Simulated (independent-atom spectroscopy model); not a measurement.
## X-ray fluorescence of Na₈MgCo₂O₈

Material: Na₈MgCo₂O₈, density 2.842 g/cm³ (from a DFT-relaxed cell). Simulated primary fluorescence of a thick homogeneous sample (Sherman equation, xraylib cascade cross sections); no secondary enhancement or detector response. Only a fixed set of main lines is modelled (Kα, Kβ; from Sc Lℓ, Lη, Lα, Lβ1-4,6,15, Lγ1-3; from Gd Mα and Mβ, which are rough), and Siegbahn partners within 80 eV are merged at their weighted mean. Lines under 1 keV or 0.3 % are left out.

Conditions: 12 keV photons, incidence 45°, take-off 45° from the surface.

| energy (keV) | assignment | relative intensity | depth (μm) |
| --- | --- | --- | --- |
| 6.925 | Co Kα1,2 | 100.0 | 32 |
| 7.649 | Co Kβ1,3 | 15.7 | 37 |

The depth is the 1/e sampling depth of each line in this geometry.

No peak is listed for Na, Mg, O: its lines are not excited, lie outside the range or fall under the cut.
